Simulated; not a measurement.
**Question.** ZrO₂ in space group Pca2_1 (No. 29; Zr on 4a, O on 4a, O on 4a) is relaxed with plane-wave PAW r²SCAN. What lattice parameters of the conventional cell result?

**Answer.** a = 5.287 Å, b = 5.072 Å, c = 5.098 Å.

**Question.** Give the free coordinates with the occupied sites.

**Answer.** In one choice of origin and axes:

```csv
atom,site,symmetry,x,y,z
Zr,4a,1,0.4695,0.7336,0.2488
O,4a,1,0.2708,0.4637,0.0001
O,4a,1,0.6341,0.0677,0.1071
```

**Question.** Is it a metal or does it have a gap at this level?

**Answer.** A gap of 4.40 eV, indirect.

The cell was relaxed with r²SCAN under the symmetry of its start. No spin polarisation was allowed. Scalar-relativistic: spin–orbit coupling is off unless named, which matters more the heavier the elements.

Potentials: the earlier of the program's two PAW sets. The files were generated under PBE; for other functionals the program regenerates the frozen cores, and for LDA and PBEsol the local potential too.
